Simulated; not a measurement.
An unnamed-code run. Input:

Unnamed-code input:
```yaml
crystal:
  lattice:
    - [-2.1830095107, 2.1830095107, 5.4945216928]
    - [2.1830095107, -2.1830095107, 5.4945216928]
    - [2.1830095107, 2.1830095107, -5.4945216928]
  atoms:
    - { symbol: La, position: [0.0, 0.0, 0.0] }
    - { symbol: Ag, position: [0.75, 0.25, 0.5] }
    - { symbol: Ag, position: [0.25, 0.75, 0.5] }
    - { symbol: Ge, position: [0.3882889627, 0.3882889627, 0.0] }
    - { symbol: Ge, position: [0.6117110373, 0.6117110373, 0.0] }
kpoints:
  mp_grid: { grid: [13, 13, 13] }
  band_path:
    path:
      - [[0.0, 0.0, 0.0], [0.0, 0.0, 0.5], [0.25, 0.25, 0.25], [0.0, 0.5, 0.0], [0.0, 0.0, 0.0], [0.5, 0.5, -0.5], [0.2894631256, 0.7105368744, -0.2894631256]]  # Γ-X-P-N-Γ-M-S
      - [[-0.2894631256, 0.2894631256, 0.2894631256], [0.0, 0.0, 0.0]]  # S_0-Γ
      - [[0.0, 0.0, 0.5], [-0.0789262512, 0.0789262512, 0.5]]  # X-R
      - [[0.5, 0.5, -0.0789262512], [0.5, 0.5, -0.5]]  # G-M
    npoints: 12
hamiltonian:
  xc: r2scan
  pseudopotentials: { kind: paw }
scf:
  n_extra_bands: 10
  convergence: { dr2_threshold: 0.0000000001 }
  occupations: { method: gaussian, width: 0.05 }
checkpoint: { write: metal.run }
output:
  forces: true
  stress: true
  eigenvalues: true
  cutoff_correction: 700 eV
  dos:
    e_range: [-15.0, 12.0]
    de: 0.05
    nscf_kmesh: { grid: [20, 20, 20] }
    projected: { site_lists: { cell: [Ag, Ge, La] } }
```

Output (shortened):

```
basis.fft_grid_basis auto: the FFT boxes are laid along the combinations [[1, 0, 1], [0, 1, 1], [0, 0, 1]] of the cell's own vectors, 4.366, 4.366 and 6.302 Å …
La: projections on atomic orbitals take those of the free atom [Kr 4d10] 4f0 5s2 5p6 5d1 6s2, of charge +0.00 (hamiltonian.pseudopotentials.projection_atoms) …
Pseudopotentials: kind: paw
Pseudopotential: La, paw, valence charge 11
Pseudopotential: Ag, paw, valence charge 19
Pseudopotential: Ge, paw, valence charge 14
Functional definition: r2SCAN
Crystal: 5 atoms, lattice volume = 104.737 Å³
Basis set: ecut = 500 eV, 2645 PW (Γ), FFT grids on a1+a3, a2+a3, a3, exchange–correlation on 128×128×192 points (64 copies of the dense FFT grid, shifted against one another)
Bands: 49, of which v1, the nominal top of the filled ones, is band 39 counted from 1 (38 counted from 0)
Symmetry: 16 space group operations
Space group: I4/mmm (ITA 139), of the structure as read, at distance tolerance 4.7e-5 Å
k-points: 196 of 2197
PAW frozen core: La, regenerated for the run's functional
PAW frozen core: Ag, regenerated for the run's functional
PAW frozen core: Ge, regenerated for the run's functional
Initial wavefunctions: pseudopotential atomic-orbital guess
Eigensolver: davidson
Functional: x = r2scan, c = r2scan; τ floored in thin density (d = 2e-4 eV/Å³)
SCF iter   1: F=—  HF=-30080.910040 eV  |F-HF|=—  |Δ(HF+E_count)|=         —  Δρ=1.02e-2  dr2=2.24e-1  dr2_τ=9.42e-3  ethr=1.77e-3  ⟨swp⟩=6.0  Hψ=31452  notcnv=0  defer=32
all-band conjugate gradients solve this SCF's bands
preconditioner: auto → Kerker (q_TF=auto, 2.592 Å⁻¹)
SCF iter   2: F=—  HF=-30080.940101 eV  |F-HF|=—  |Δ(HF+E_count)|=   3.01e-2  Δρ=5.24e-3  dr2=7.59e-2  dr2_τ=1.42e-3  ethr=2.91e-4  ⟨swp⟩=3.6  Hψ=18772  notcnv=0  defer=512
SCF iter   3: F=—  HF=-30080.928068 eV  |F-HF|=—  |Δ(HF+E_count)|=   1.20e-2  Δρ=2.04e-3  dr2=1.22e-2  dr2_τ=2.28e-4  ethr=9.85e-5  ⟨swp⟩=3.2  Hψ=13652  notcnv=0  defer=509
SCF iter   4: F=—  HF=-30080.926477 eV  |F-HF|=—  |Δ(HF+E_count)|=   1.59e-3  Δρ=6.77e-4  dr2=6.83e-4  dr2_τ=3.00e-5  ethr=1.59e-5  ⟨swp⟩=2.5  Hψ=16774  notcnv=0  defer=499
SCF iter   5: F=—  HF=-30080.926473 eV  |F-HF|=—  |Δ(HF+E_count)|=   4.18e-6  Δρ=3.23e-4  dr2=1.52e-4  dr2_τ=4.64e-6  ethr=8.87e-7  ⟨swp⟩=3.0  Hψ=18154  notcnv=0  defer=492
SCF iter   6: F=—  HF=-30080.926475 eV  |F-HF|=—  |Δ(HF+E_count)|=   1.68e-6  Δρ=1.26e-4  dr2=2.00e-5  dr2_τ=8.91e-7  ethr=1.97e-7  ⟨swp⟩=2.7  Hψ=15504  notcnv=0  defer=492
SCF iter   7: F=—  HF=-30080.926493 eV  |F-HF|=—  |Δ(HF+E_count)|=   1.79e-5  Δρ=3.85e-5  dr2=3.49e-6  dr2_τ=6.75e-8  ethr=2.60e-8  ⟨swp⟩=2.0  Hψ=15186  notcnv=0  defer=492
SCF iter   8: F=—  HF=-30080.926490 eV  |F-HF|=—  |Δ(HF+E_count)|=   2.44e-6  Δρ=1.15e-5  dr2=4.91e-7  dr2_τ=7.91e-9  ethr=4.53e-9  ⟨swp⟩=2.0  Hψ=14293  notcnv=0  defer=491
SCF iter  12: F=-30080.926490 eV  HF=-30080.926490 eV  |F-HF|=6.91e-11  |Δ(HF+E_count)|=  1.82e-11  Δρ=2.59e-7  dr2=8.67e-11  dr2_τ=4.18e-12  ethr=1.00e-12  ⟨swp⟩=9.7  Hψ=38701  notcnv=0
SCF 1 converged in 12 iterations: F = -30080.926490 eV  dr2 = 8.67e-11
NSCF: frozen V_eff on 112 k-points
NSCF: frozen V_eff on 641 k-points
SCF converged after 12 iterations
Free energy (F): -30080.926490 eV
Harris-Foulkes:  -30080.926490 eV  (|F-HF|=6.91e-11)
Internal energy: -30080.925085 eV  (E = F + TS)
E sigma→0 (E₀):  -30080.925787 eV
Entropy (-TS):   -0.001406 eV (-0.281 meV/atom)
Estimated correction to a cutoff of 700 eV: -0.007323 eV
Fermi energy:    13.662720 eV
--- Per-component energies (eV) ---
  E_band       = -857.263433
  E_kinetic    = 1468.658309
  E_local      = -10848.413458  (includes V_loc(G=0)·N_el)
  E_nonlocal   = 1093.912111
  E_hartree    = 4882.023471
  E_xc         = -628.821769
  E_vxc        = -825.025851  (∫ρ·V_xc dr)
  E_paw        = -17348.272282  (= ΣΔE_a)
  E_vpaw       = -1564.670974  (= ΣTr[D̂ρ^β])
  E_aug_tail   = 0.000147  (compensation charges beyond the density's cutoff)
  E_vtau       = 54.230330  (kinetic-family band-sum trace: ∫τ·v_τ [+ j·A + Jᵃ·Aᵃ] dr)
  E_ewald      = -8696.889972
  E_core_change = -3.121641  (= ΣΔE_core)
  E_smearing   = -0.001406  (= −TS)
  E_closure    =  0.000000  (closes the sum)
  Σ components = -30080.926490   (vs F -30080.926490, Δ=0.00e0)
  [band-id]    e_kinetic+e_local+e_nonlocal+2·e_hartree+e_vxc+e_vpaw+e_augmentation_tail+e_vtau = -857.262445   (vs E_band -857.263433, Δ=9.88e-4)
--- Forces (eV/Å), atoms counted from 1 ---
  atom   1  La     0.00000000     0.00000000     0.00000000
  atom   2  Ag     0.00000000     0.00000000     0.00000000
  atom   3  Ag     0.00000000     0.00000000     0.00000000
  atom   4  Ge     0.00000000     0.00000000     0.00046296
  atom   5  Ge     0.00000000     0.00000000    -0.00046296
  max |Σ_I F_I| component: 1.39e-17 eV/Å
--- Stress (GPa, compression-positive) ---
       -0.002857       0.000000       0.000000
        0.000000      -0.002857       0.000000
        0.000000       0.000000      -0.003242
  P = ⅓ Tr σ = -0.0030 GPa (-0.030 kbar)
  The stress holds the Pulay correction. Without it, at fixed plane waves, as pw.x and ABINIT print it: P = -0.0630 GPa
  The stress includes an estimate of the error left by incomplete SCF convergence (largest component -0.0002 GPa).
--- Band table (eV; the first three rows and the last of 196) ---
  k-point 0: bands = ["-81.4973", "-81.4929", "-44.1134", "-44.1134", "-44.1057", "-44.0985", "-44.0762", "-44.0762", "-20.4510", "-11.4673", "-11.3730", "-11.3730", "-11.2844", "-11.2816", "-11.2752", "-11.2752", "-11.2729", "-11.2668", "-11.2273", "-3.8067", "-3.6512", "-3.6512", "2.4600", "5.2217", "7.0383", "7.5728", "7.7018", "7.7018", "8.6846", "8.6846", "8.8103", "9.0130", "9.1399", "9.5795", "9.7042", "12.2458", "12.2458", "13.2244", "13.8439", "13.8439", "15.3311", "15.7594", "15.7815", "15.8403", "15.8403", "16.3164", "16.3499", "16.3499", "17.0401"]
  k-point 1: bands = ["-81.4972", "-81.4930", "-44.1136", "-44.1111", "-44.1055", "-44.0987", "-44.0786", "-44.0761", "-20.4496", "-11.4673", "-11.3731", "-11.3730", "-11.2842", "-11.2818", "-11.2753", "-11.2751", "-11.2727", "-11.2669", "-11.2271", "-3.8032", "-3.6724", "-3.6621", "2.5532", "5.2291", "7.1172", "7.5670", "7.7086", "7.7491", "8.5022", "8.6869", "8.7881", "9.0998", "9.1744", "9.5671", "9.5672", "12.0672", "12.3461", "12.9086", "13.3576", "14.2681", "15.4642", "15.7585", "15.7871", "15.8305", "15.8355", "16.0077", "16.3978", "16.7176", "17.1261"]
  k-point 2: bands = ["-81.4968", "-81.4934", "-44.1142", "-44.1049", "-44.1047", "-44.0993", "-44.0851", "-44.0755", "-20.4458", "-11.4671", "-11.3732", "-11.3730", "-11.2838", "-11.2822", "-11.2756", "-11.2751", "-11.2721", "-11.2673", "-11.2266", "-3.7936", "-3.7242", "-3.6923", "2.7916", "5.2504", "7.2920", "7.5168", "7.8251", "7.8855", "8.2723", "8.6689", "8.7416", "8.9923", "9.1965", "9.3595", "9.5004", "11.7386", "12.5190", "12.5413", "12.6442", "14.9034", "15.6621", "15.7542", "15.7973", "15.8012", "15.8246", "15.9024", "16.5838", "16.6462", "16.7953"]
  k-point 195: bands = ["-81.4973", "-81.4929", "-44.1129", "-44.1129", "-44.1056", "-44.0986", "-44.0768", "-44.0768", "-20.4497", "-11.4675", "-11.3737", "-11.3736", "-11.2860", "-11.2802", "-11.2745", "-11.2745", "-11.2711", "-11.2684", "-11.2267", "-3.8441", "-3.6672", "-3.6466", "3.0875", "4.3375", "7.2130", "7.5850", "7.6481", "7.6621", "8.0336", "8.5938", "8.6074", "8.6812", "9.1194", "9.6414", "11.8111", "12.1670", "12.8162", "13.6959", "14.5439", "15.1144", "15.3837", "15.5109", "15.5773", "15.6516", "15.8091", "15.9889", "16.0031", "16.2574", "16.3210"]
  band table: 49 of 49 bands, residual norms ≤ 1.0e-3 eV
```

Cost: roughly 2.9 core-minutes on shared cores.

The first step of the workflow began from a Materials Project structure, measured or hypothetical; the Crystallography Open Database copy checked does not list it. Whether it is the stable phase at ambient conditions was not checked. Symmetry was held in the r²SCAN relaxation; its stability against distortions is not shown here. The run is not spin-polarised. Scalar-relativistic: spin–orbit coupling is off unless named, which matters more the heavier the elements.

Potentials: the later of the program's two PAW sets.

The unnamed code is a plane-wave DFT program.
